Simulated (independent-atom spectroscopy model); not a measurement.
Calculated: angle-resolved photoelectron peak ratio of a uniform film on a substrate, with effective attenuation lengths from TPP-2M inelastic mean free paths (nominal band gaps) corrected for elastic scattering by the single-scattering albedo, Dirac-Hartree-Slater cross sections, magic-angle geometry in the dipole approximation. Angles are from the surface normal. Film TiSi₂ (3.86 g/cm³) on SiC (3.21 g/cm³), photon energy 1486.7 eV, peaks Ti 2p3/2 (film) and C 1s (substrate).

Attenuation lengths: 1.87 nm for the film peak in the film, 2.14 nm for the substrate peak in the film and 2.32 nm in the substrate.

Q: The model is R = R∞·[1 − exp(−d/(L_f cos θ))]/exp(−d/(L_s cos θ)), with L_f and L_s the lengths of the film and substrate peaks in the film, and R∞ = 1.923 the ratio of the two bulk signals. How thick is the film?

| emission angle (°) | film/substrate ratio |
| --- | --- |
| 0 | 0.458 |
| 10 | 0.466 |
| 20 | 0.490 |
| 30 | 0.536 |
| 40 | 0.614 |
| 45 | 0.671 |
| 50 | 0.748 |
| 55 | 0.852 |

A: d = 0.41 nm. At normal emission 1 − exp(−d/L_f) = 0.197 and exp(−d/L_s) = 0.825, which gives R ≈ 0.458.
